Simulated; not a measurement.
Zn$_{2}$SnO$_{4}$ in space group Imma (No. 74; Pearson symbol oI28) at seven volumes, plane-wave PAW PBEsol, shape and atoms relaxed at each. One row is withheld.

```tsv
V (Å³/atom)	P (GPa)	gap on the k-mesh (eV)
10.543	18.11	1.26
10.891	11.06	1.14
11.238	5.07	1.03
11.586	0.00	0.92
11.933	?	?
12.281	-7.89	0.73
12.629	-10.90	0.64
```

Fit the shown pressures and predict the withheld one.

Third-order Birch–Murnaghan: P = (3/2)B₀(x^(7/2) − x^(5/2))[1 + (3/4)(B′ − 4)(x − 1)] with x = (V₀/V)^(2/3). Least squares on the six rows gives V₀ = 11.587 Å³/atom, B₀ = 154.5 GPa, B′ = 4.59. At V = 11.933, x = 0.9806 and P = -4.25 GPa. The run itself gave -4.28 GPa.

Do the same for the gap.

A parabola in y = ln(V/V₀) gives E_g = 0.92 + (-3.4)y + (2)y² eV; at y = 0.0294 that is 0.82 eV. The run gave 0.82 eV.

The first step of the workflow began from a Materials Project structure, measured or hypothetical; the Crystallography Open Database copy checked does not list it. Whether it is the stable phase at ambient conditions was not checked. Symmetry was held in the PBEsol relaxation; whether a distortion lowers the energy is not shown. Scalar-relativistic: spin–orbit coupling is off unless named, which matters more the heavier the elements.

Potentials: the later of the program's two PAW sets.
